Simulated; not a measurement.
The start is a generated cell, ScF3 placed in the AFLOW prototype AB3_hP8_194_c_bf (D0_18, as in Na3As). A full variable-cell relaxation at zero pressure is run with PBEsol (plane waves to 420 eV, PAW, scalar-relativistic). The first steps use a coarse 6×6×3 k-mesh.

Initial structure:
```
CELL_PARAMETERS angstrom
      4.41355     0.00000     0.00000
     -2.20678     3.82225     0.00000
      0.00000     0.00000     7.79137
ATOMIC_POSITIONS crystal
  F  0.00000 0.00000 0.25000
  F  0.00000 0.00000 0.75000
  F  0.33333 0.66667 0.91700
  F  0.66667 0.33333 0.41700
  F  0.66667 0.33333 0.08300
  F  0.33333 0.66667 0.58300
  Sc 0.33333 0.66667 0.25000
  Sc 0.66667 0.33333 0.75000
```

| Item | Value |
|---|---|
| Initial pressure | -26.6 GPa (negative: the cell is under tension) |
| Largest initial force | 0.75 eV/Å, on F3, F4, F5, F6 (atoms numbered as listed) |
| Outcome | The space group stays P6₃/mmc (No. 194) (the run could not lower it); the end is AFLOW prototype AB3_hP8_194_c_bf (D0_18, as in Na3As), with 8 atoms in the primitive cell |
| Energy released | 0.92 eV/atom |
| Shortest distances (start → end) | The closest pairs of elements (up to four, under 3.6 Å), start → end: F–Sc 2.55 → 2.08 Å; F–F 2.60 → 2.31 Å |
| Band gap at the end | 4.84 eV, indirect (valence top at K, conduction bottom at Γ) (no spin-orbit coupling) |
| Optimiser moves | 10 |

Final values are on a 10×10×5 k-mesh of the relaxed cell. No spin polarisation in the result.

The run could not lose the symmetry of its start.

The first start was generated by placing the elements on the sites of a structure type. A measured structure of ScF3 has the same space group, P6₃/mmc (No. 194); the sites were not compared with it.
